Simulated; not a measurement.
YbSb₂, a known structure type with other elements, at an estimated volume

```yaml
crystal:
  lattice:
    - [0.00000, 3.19803, 3.19803]
    - [3.19803, 0.00000, 3.19803]
    - [3.19803, 3.19803, 0.00000]
  atoms:
    - { symbol: Yb, position: [0.00000, 0.00000, 0.00000] }
    - { symbol: Sb, position: [0.25000, 0.25000, 0.25000] }
    - { symbol: Sb, position: [0.75000, 0.75000, 0.75000] }
```

Single point with PBE, no spin polarisation. Cutoff 420 eV, PAW datasets, 6×6×6 Γ-centred k mesh, fermi-dirac filling (width 0.1045 eV).

(1) Are the atoms at rest?

(2) Is there a gap?

(3) Is it stable against the elements?

(4) What do density and ELF say about some of the short contacts?

Origin: a known structure type with other elements, at an estimated volume, so it need not be a known compound. Caveats: no spin polarisation, so a magnetic state may lie lower; atoms or cell far from equilibrium; f levels without a U or exact exchange are poorly placed.

Results:

(1) The forces vanish by the symmetry of the sites.

(2) It is a metal, with about 2.1 states/eV a cell as the mean within 0.25 eV of the Fermi level, mostly Sb p (42 %), Yb f (27 %) and Yb d (21 %).

(3) 0.45 eV an atom against the elements' usual phases (free molecules for gases, crystals otherwise, with no correction for O₂ or N₂), so at this geometry it isn't bound against them. Relaxing would lower it.

(4) Yb–Sb at 2.77 Å: least valence density 0.33 e/Å³ and ELF 0.23 there. Sb–Sb at 3.20 Å: least valence density 0.25 e/Å³ and ELF 0.49 there. Both are smooth PAW fields, read partly inside the augmentation spheres.

Cost: the run behind this (3 atoms in its input) needed 21 s (wall time) on one thread (processor not recorded). The program was a development build.
